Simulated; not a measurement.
In a layered crystal C₃₃ measures how stiffly the sheets hold together, C₄₄ how easily they slide, and C₁₁/C₃₃ how unlike sound travels along and across them.

The yardstick is hexagonal BN. Hexagonal and trigonal crystals, c along the stacking.

Levels of theory: C₁₁, C₃₃, C₄₄: PBE with a dispersion term, elastic tensor; density: PBE, relaxed cell. The D3 dispersion term is added in values of the rows PtS2, hexagonal BN, TiSe2, HfS2, Sb, PtTe2, MoS2, MgI2, SnO2 (CdI2 type), MoSe2.

Started from generated or typed cells, with no claim that the phase is known: SnO2 (CdI2 type). Runs started from generated or typed cells of the structure named: hexagonal BN; Sb. Of the phases: TiSe2 is the undistorted cell, without its charge-density wave; PtS2 relaxed at this level to c = 4.67 Å, well short of the measured layer spacing, so its C₃₃, C₄₄ and what follows from them are those of sheets drawn too close together. Spin–orbit coupling is left out unless named.

Model: anisotropy = C₁₁/C₃₃; longitudinal speed in the plane = √(C₁₁/ρ); longitudinal speed along c = √(C₃₃/ρ); transverse speed along c = √(C₄₄/ρ).

| crystal | C₁₁ (GPa) | C₃₃ (GPa) | C₄₄ (GPa) | density (g/cm³) | C₁₁/C₃₃ | in-plane speed (km/s) | cross-plane speed (km/s) | shear speed along c (km/s) |
|---|---|---|---|---|---|---|---|---|
| PtS2 (CdI2 type) | 228 | 38.1 | 47.4 | 8.29 | 6.0 | 5.2 | 2.1 | 2.39 |
| hexagonal BN, reference | 878 | 27.9 | 4.61 | 2.29 | 31 | 19.6 | 3.5 | 1.42 |
| TiSe2 (CdI2 type) | 117 | 58.8 | 21.8 | 5.55 | 2.0 | 4.6 | 3.3 | 1.98 |
| HfS2 (CdI2 type) | 144 | 43.1 | 12.0 | 6.20 | 3.3 | 4.8 | 2.6 | 1.39 |
| Sb (R-3m) | 94.5 | 50.6 | 41.4 | 6.79 | 1.9 | 3.7 | 2.7 | 2.47 |
| PtTe2 (P-3m1) | 165 | 78.6 | 48.4 | 10.33 | ? | ? | ? | ? |
| MoS2 (P6₃/mmc) | 231 | 62.5 | 20.7 | 5.12 | 3.7 | 6.7 | 3.5 | 2.01 |
| MgI2 (CdI2 type) | 49.2 | 22.0 | 5.77 | 4.59 | ? | ? | ? | ? |
| SnO2 (CdI2 type) | 284 | 31.4 | 6.92 | 6.08 | 9.0 | 6.8 | 2.3 | 1.07 |
| MoSe2 (P6₃/mmc) | 185 | 64.7 | 22.2 | 7.12 | 2.9 | 5.1 | 3.0 | 1.77 |

### Question
Complete the blanks.

### Answer

- MgI2: anisotropy: 49.2/22.0 = 2.2; in-plane speed: √(49.2/4.59) = 3.3 km/s; cross-plane speed: √(22.0/4.59) = 2.2 km/s; shear speed along c: √(5.77/4.59) = 1.12 km/s.
- PtTe2: anisotropy: 165/78.6 = 2.1; in-plane speed: √(165/10.33) = 4.0 km/s; cross-plane speed: √(78.6/10.33) = 2.8 km/s; shear speed along c: √(48.4/10.33) = 2.16 km/s.

In order of anisotropy, highest first: hexagonal BN (31 ± 3.8), SnO2 (CdI2 type) (9.0 ± 1.1), PtS2 (6.0 ± 0.73), MoS2 (3.7 ± 0.45) ≈ HfS2 (3.3 ± 0.41) ≈ MoSe2 (2.9 ± 0.35), MgI2 (2.2 ± 0.27) ≈ PtTe2 (2.1 ± 0.26) ≈ TiSe2 (2.0 ± 0.24) ≈ Sb (1.9 ± 0.23). The ± follows from allowances picked for this note (C₁₁ 5 %, C₃₃ 5 %, 10 % for the model), carried to first order and added in quadrature; ≈ joins neighbours closer than their two ± added in quadrature.

C₃₃ and C₄₄ depend strongly on the dispersion correction. Where several phases of a formula are at hand, those over 0.1 eV/atom above the lowest were not drawn (by r²SCAN where it compared them, else by the largest value; a layered or molecular lowest phase counts only with a dispersion term); other phases could lie lower still. Values belong to the structures named, which need not be the stable ones; other polymorphs differ. Rows were sampled with a lean to familiar crystals, related or not, whatever their agreement with measurement; tables with many equal figures were not kept. Limits of the draw: C₄₄ over 0.3 GPa; no unfamiliar magnets, and cubic perovskites only if shown or known to be stable. As a rule kept out of such tables: 4f compounds, open-shell compounds run without a Hubbard term, cells found unstable in the tests at hand, cells close to a higher symmetry, and runs set to a pressure or over 12 % in volume from the crystal's fullest run.
